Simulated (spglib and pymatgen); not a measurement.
Film: WS2, R3m, hexagonal axes (No. 160), a = b = 3.1849 Å, c = 19.4694 Å, α = β = 90.00°, γ = 120.00°.

Substrate: InP, F-43m (No. 216), a = b = c = 5.9039 Å, α = β = γ = 90.00°; face (111).

**Question.** Find a small coincidence cell for low-index faces of WS2 on InP (111), and its misfit.

**Answer.** Several could match; the one computed here: lattice matching after Zur and McGill, cells up to 250 Å², about 3 % in length and 1 % in angle, strain as put on the film; geometry alone, chemistry at the interface ignored.

```json
[
 {"film face": "(001)", "film meshes": "7", "substrate meshes": "4", "area (Å²)": "60.4", "side 1 (Å)": "8.35", "side 2 (Å)": "8.35", "angle (°)": "60.0", "strain 1 (%)": "-0.9", "strain 2 (%)": "-0.9"},
 {"film face": "(100)", "film meshes": "none", "substrate meshes": "–", "area (Å²)": "–", "side 1 (Å)": "–", "side 2 (Å)": "–", "angle (°)": "–", "strain 1 (%)": "–", "strain 2 (%)": "–"},
 {"film face": "(110)", "film meshes": "6", "substrate meshes": "14", "area (Å²)": "211.3", "side 1 (Å)": "11.05", "side 2 (Å)": "19.13", "angle (°)": "90.0", "strain 1 (%)": "+0.1", "strain 2 (%)": "-1.7"},
 {"film face": "(012)", "film meshes": "none", "substrate meshes": "–", "area (Å²)": "–", "side 1 (Å)": "–", "side 2 (Å)": "–", "angle (°)": "–", "strain 1 (%)": "–", "strain 2 (%)": "–"}
]
```

InP: Structure: Materials Project mp-20351, relaxed with DFT.

Structure: Materials Project mp-9813, relaxed with DFT. By spglib and pymatgen, symprec 0.01 Å.
